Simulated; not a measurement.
Here is the system:

Starting cell, Mg₂Sn (antifluorite type, space group Fm-3m):

```
CELL_PARAMETERS angstrom
      0.00000     3.37302     3.37302
      3.37302     0.00000     3.37302
      3.37302     3.37302     0.00000
ATOMIC_POSITIONS crystal
  Sn 0.00000 0.00000 0.00000
  Mg 0.25000 0.25000 0.25000
  Mg 0.75000 0.75000 0.75000
```

In each cell atom 1 (Sn, nearest neighbour Mg at 2.921 Å; its periodic images, 4.8 Å or more away, move with it) moves by s·(0.000, 0.000, 1.000) (along Cartesian z), the rest being held.

These are PBEsol (plane waves to 420 eV, PAW, scalar-relativistic) values and carry that method's errors. k mesh 10×10×10 (Γ-centred), Fermi-Dirac smearing 0.05 eV. The energy includes the smearing's −TS. With partly filled bands, energies and forces of such displacements shift with the k mesh and the smearing. At this level the bands of Mg2Sn touch or barely overlap; measurements give the solid a gap. Mg2Sn was relaxed with its symmetry unable to fall. The zero of ΔE is the undisplaced structure.

The scan covers s from -0.290 to 0.290 Å in 11 points.

**Question.** Is the energy the same for equal positive and negative displacements?

**Answer.** Even: the same for both signs. With its periodic images moving along, the atom's site symmetry in this cell is m-3m.

**Question.** What is the force constant k = d²E/ds² of this move at s = 0?

**Answer.** 4.61 eV/Å².

(For displaced atoms, the force is minus the slope of the energy, and its curvature is a force constant, which sets phonon frequencies.)
